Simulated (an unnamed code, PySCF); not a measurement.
## H3Sn+ (SMILES [SnH3+]): values from several kinds of calculation

**Molecular properties.** Highest occupied level: -15.92 eV (B3LYP/def2-TZVPD, PySCF) [1]. Highest occupied level: -14.87 eV (PBE/def2-TZVPD, PySCF) [1]. Highest occupied level: -15.19 eV (r2SCAN/def2-TZVPD, PySCF) [1]. Mean static polarisability: 30.0 bohr³ (B3LYP/def2-TZVPD, PySCF) [1]. Mean static polarisability: 30.4 bohr³ (PBE/def2-TZVPD, PySCF) [1]. Mean static polarisability: 29.8 bohr³ (r2SCAN/def2-TZVPD, PySCF) [1]. Orbital gap: 6.15 eV (B3LYP/def2-TZVPD, PySCF) [1]. Orbital gap: 4.56 eV (PBE/def2-TZVPD, PySCF) [1]. Orbital gap: 5.19 eV (r2SCAN/def2-TZVPD, PySCF) [1]. Vertical electron affinity (to the doublet; negative means unbound): 7.20 eV (CCSD(T)/CBS(def2-TZVPPD,def2-QZVPPD), the unnamed code) [2].

[1] gas phase, geometry PBE0-D3(BJ)/def2-TZVPD. [2] geometry B3LYP-D3(BJ)/def2-TZVP (unnamed code). Frozen core, no spin-orbit coupling.

Each value carries the errors of the level beside it; levels differ from row to row.
